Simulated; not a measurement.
BaTiO3:
```cif
data_Ba2O6Ti2
_chemical_formula_sum 'Ba2 Ti2 O6'
_space_group_name_H-M_alt 'Amm2'
_space_group_IT_number 38
_space_group_name_Hall 'A 2 -2'
_cell_length_a 3.94977
_cell_length_b 5.65813
_cell_length_c 5.67894
_cell_angle_alpha 90.000
_cell_angle_beta 90.000
_cell_angle_gamma 90.000
loop_
_atom_site_label
_atom_site_type_symbol
_atom_site_symmetry_multiplicity
_atom_site_Wyckoff_symbol
_atom_site_fract_x
_atom_site_fract_y
_atom_site_fract_z
_atom_site_occupancy
Ba1 Ba 2 a 0.00000 0.00000 0.99625 1
Ti1 Ti 2 b 0.50000 0.50000 0.98346 1
O1 O 4 e 0.50000 0.24553 0.26418 1
O2 O 2 a 0.00000 0.00000 0.51204 1
```
(The calculation used a cell of 5 atoms; values per cell refer to that cell.)

Relaxed with PBEsol.

Decompose the optical modes at the zone centre into irreducible representations, and say which are infrared and Raman allowed.

Point group mm2: Γ_opt = 4A1 + A2 + 3B1 + 4B2. Infrared: A1, B1, B2. Raman: A1, A2, B1, B2.

Assign frequencies (DFPT, plane-wave PAW PBEsol; without the LO–TO term).

B1 72i, B2 163, A1 167, B1 170, B2 240, B2 277, A1 281, A2 287, A1 295, B1 468, B2 476, A1 519 cm⁻¹.

Subscripts of B labels follow the axes of the standard setting.

This is a known low-temperature phase of the composition, computed here at zero pressure and temperature. Symmetry was held in the PBEsol relaxation. At this level the phase is dynamically unstable (imaginary phonons). No spin polarisation was allowed. Scalar-relativistic: spin–orbit coupling is off unless named, which matters more the heavier the elements.

Potentials: the earlier of the program's two PAW sets. The files were generated under PBE; for other functionals the program regenerates the frozen cores, and for LDA and PBEsol the local potential too.
